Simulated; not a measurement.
A starting guess for TaTe:

```
CELL_PARAMETERS angstrom
      0.00000     2.80461     2.80461
      2.80461     0.00000     2.80461
      2.80461     2.80461     0.00000
ATOMIC_POSITIONS crystal
  Ta 0.00000 0.00000 0.00000
  Te 0.50000 0.50000 0.50000
```

Q: What pressure does PBE (plane waves, PAW) find here?

A: 5.9 GPa.

Q: Cell and atoms are relaxed under the start's symmetry. What changes?

A: The volume grows by 5.3 % and the energy changes by -21 meV/atom; space group Fm-3m. Structure at the end of this first relaxation, on a coarse k-mesh:
```
CELL_PARAMETERS angstrom
      0.00000     2.85325     2.85325
      2.85325     0.00000     2.85325
      2.85325     2.85325     0.00000
ATOMIC_POSITIONS crystal
  Ta 0.00000 0.00000 0.00000
  Te 0.50000 0.50000 0.50000
```

The start of the workflow was typed in or built on a structure type; neither database checked (COD, Materials Project) lists it. Whether it is the stable phase at ambient conditions was not checked. Symmetry was held in the PBE relaxation; its stability against distortions is not shown here. No spin polarisation was allowed. Its formation energy is positive at this level, so the cell may be metastable or incomplete. Scalar-relativistic: spin–orbit coupling is off unless named, which matters more the heavier the elements.

Potentials: the earlier of the program's two PAW sets.
